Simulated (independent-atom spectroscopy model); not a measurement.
Model calculation of the angle-resolved photoelectron peak ratio of a uniform film on a substrate, with effective attenuation lengths from TPP-2M inelastic mean free paths (nominal band gaps) corrected for elastic scattering by the single-scattering albedo, Dirac-Hartree-Slater cross sections, magic-angle geometry in the dipole approximation. Angles are from the surface normal. Film SiC (2.92 g/cm³) on MgO (3.58 g/cm³), photon energy 5414.7 eV, peaks Si 1s (film) and Mg 1s (substrate).

Attenuation lengths: 6.09 nm for the film peak in the film, 6.87 nm for the substrate peak in the film and 7.19 nm in the substrate.

Q: The model is R = R∞·[1 − exp(−d/(L_f cos θ))]/exp(−d/(L_s cos θ)), with L_f and L_s the lengths of the film and substrate peaks in the film, and R∞ = 1.239 the ratio of the two bulk signals. How thick is the film?

```csv
emission angle (°),film/substrate ratio
0,0.412
10,0.419
20,0.442
30,0.485
40,0.559
45,0.614
50,0.687
55,0.788
```

A: d = 1.8 nm. At normal emission 1 − exp(−d/L_f) = 0.256 and exp(−d/L_s) = 0.769, which gives R ≈ 0.412.
